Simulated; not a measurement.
Problem. Each is relaxed and computed with PBE in a plane-wave PAW code. Which is the only metal?
A. Si2W, Fddd (Si on 16f, W on 8a)
B. SiO2, R3m (Si on 3a, O on 3a, O on 3a)
C. SrCdSiS4, Ama2 (Pearson symbol oS28)
D. SiC, Pnma (Si on 4c, C on 4c)

Solution. A, Si2W, Fddd (Si on 16f, W on 8a). Si2W: metal; SiC: gap 2.54 eV (indirect); SiO2: gap 3.19 eV (indirect); SrCdSiS4: gap 2.70 eV (indirect). Constructed cells (a structure type filled with these elements, in neither database checked): Si2W, Fddd (Si on 16f, W on 8a); SiO2, R3m (Si on 3a, O on 3a, O on 3a). Typed or built starts, not in the databases checked: SiC, Pnma (Si on 4c, C on 4c). Not the usual ambient phase: Si2W, Fddd (Si on 16f, W on 8a); SiC, Pnma (Si on 4c, C on 4c); SiO2, R3m (Si on 3a, O on 3a, O on 3a). Standing as an ambient phase not checked: SrCdSiS4, Ama2 (Pearson symbol oS28). Weakly bound layers, chains or molecules computed without a dispersion correction, so cells and soft constants are ill determined: SiO2, R3m (Si on 3a, O on 3a, O on 3a). All cells were relaxed under the symmetry of their starts (and spin orders); stability against distortions was not tested throughout. Rows with no word on spin ran without spin polarisation. Spin–orbit coupling is left out wherever it is not named.

Potentials: the later of the program's two PAW sets.
